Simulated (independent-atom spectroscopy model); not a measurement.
## X-ray reflectivity of HfO₂ / SrTiO₃

Simulated: specular X-ray reflectivity by Parratt recursion with Névot-Croce roughness and Henke factors; no beam divergence or background; θ is the grazing angle of incidence, not 2θ. Photon energy 8047.8 eV; layers from the top.

```csv
layer,density (g/cm³),thickness (nm),roughness of its top (nm)
HfO₂,8.82,45.7,0.62
SrTiO₃,5.12,substrate,0.74
```

```csv
θ (°),log₁₀ R
0.07,-0.01
0.09,-0.01
0.11,-0.02
0.13,-0.02
0.15,-0.02
0.17,-0.03
0.19,-0.03
0.21,-0.04
0.23,-0.04
0.25,-0.05
0.27,-0.06
0.29,-0.07
0.31,-0.08
0.33,-0.10
0.35,-0.13
0.37,-0.21
0.39,-0.48
0.41,-0.67
0.43,-0.99
0.45,-0.97
0.47,-1.29
0.49,-1.38
0.51,-1.33
0.53,-1.61
0.55,-1.78
0.57,-1.63
0.59,-1.75
0.61,-2.08
0.63,-2.04
0.65,-1.93
0.67,-2.09
0.69,-2.41
0.71,-2.33
0.73,-2.20
0.75,-2.34
0.77,-2.66
0.79,-2.63
0.81,-2.47
0.83,-2.54
0.85,-2.84
0.87,-2.94
0.89,-2.74
0.91,-2.73
0.93,-2.96
0.95,-3.21
0.97,-3.05
0.99,-2.94
1.01,-3.07
1.03,-3.36
1.05,-3.38
```

The reflectivity stays below one half from 0.39° on. Away from its ends the grid shows 7 minima deeper than 0.02 in log₁₀ R, and log₁₀ R is -3.4 at 1.05°.
